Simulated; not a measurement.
Input:

CdO in space group Pm-3n (No. 223; Cd on 6c, O on 6d), a = b = c = 6.288 Å, α = β = γ = 90.00°.

This is the PBE-relaxed structure.

Question: All from plane-wave PAW PBE, unless another level is named. Estimate the band gap.

Answer: 0.31 eV (direct).

Question: Next, the gap with spin–orbit coupling?

Answer: 0.30 eV.

Question: What about the electron effective mass?

Answer: 0.081 mₑ (isotropic).

Question: And the formation energy from the elements (no fitted shifts)?

Answer: -0.94 eV/atom.

Question: Predict the hole effective mass, band 2 of 3 at the edge.

Answer: 4.3 along [100], 1.3 along [110], 1.7 along [111] (mₑ).

Question: And the hole effective mass with spin–orbit coupling?

Answer: 0.24 mₑ (isotropic).

The start of the workflow was typed in or built on a structure type; neither database checked (COD, Materials Project) lists it. It is not the phase usual at ambient conditions (space group No. 225). The cell was relaxed with PBE under the symmetry of its start; its stability against distortions is not shown here. The volume moved by 22 % from the start of the relaxation. The references are the lowest solids computed at this level, not always the standard phases (solids in place of the gases). Spin–orbit coupling is left out wherever it is not named.

Potentials: the earlier of the program's two PAW sets.
